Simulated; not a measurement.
ZnSe in space group P-6m2 (No. 187; Zn on 1a, Se on 1f), a = b = 3.6597 Å, c = 3.2799 Å, α = β = 90.00°, γ = 120.00°.

Relaxed with PBEsol.

Q: Decompose the optical modes at the zone centre into irreducible representations, and say which are infrared and Raman allowed.

A: Point group -6m2: Γ_opt = A2'' + E'. Infrared: A2'', E'. Raman: E'.

Q: Assign frequencies (DFPT, the unnamed program at the PBEsol level (PAW)).

A: A2'' 53, E' 120 cm⁻¹.

The cell is a constructed one: a structure type filled with these elements; neither database checked (COD, Materials Project) lists it. It is not the phase usual at ambient conditions (space group No. 216). The cell keeps a stress of up to 0.3 GPa. The cell was relaxed with PBEsol under the symmetry of its start; of distortions, only those at the zone centre were tested. As this level gives no gap, phonon frequencies hold no LO–TO term and depend on the k-mesh and smearing (Fermi–Dirac, 0.1 eV here).

Potentials: the earlier of the program's two PAW sets. The files were generated under PBE; for other functionals the program regenerates the frozen cores, and for LDA and PBEsol the local potential too.
